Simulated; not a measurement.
LaTeCl in space group P4/nmm (No. 129; La on 2c, Te on 2c, Cl on 2a), the unnamed program at the PBE level (PAW), all energies at zero smearing, with the estimated change up to a 700 eV cutoff added, with one set of potentials and settings (totals compare only within such a set). Cell of 6 atoms (2 La, 2 Te, 2 Cl): -28630.938 eV.

```
element                reference phase  E (eV/atom)
-------  -----------------------------  -----------
La       P6_3/mmc, 4 atoms in the cell   -6250.0953
Te         P3_221, 3 atoms in the cell   -6979.9590
Cl           Cmce, 4 atoms in the cell   -1079.4982
```

Formation energy per atom, worked out: (-28630.938 − 2×(-6250.0953) − 2×(-6979.9590) − 2×(-1079.4982))/6 = -1.972 eV/atom (-190 kJ per mol of atoms), at 0 K, without zero-point energy or fitted corrections.

The first step of the workflow began from a Materials Project structure, measured or hypothetical; the Crystallography Open Database copy checked does not list it. Its standing as an ambient phase is unchecked. The cell was relaxed with PBE under the symmetry of its start; whether a distortion lowers the energy is not shown. The references are the lowest solids computed at this level, not always the standard phases (solids in place of the gases). Scalar-relativistic: spin–orbit coupling is off unless named, which matters more the heavier the elements.

Potentials: the later of the program's two PAW sets.
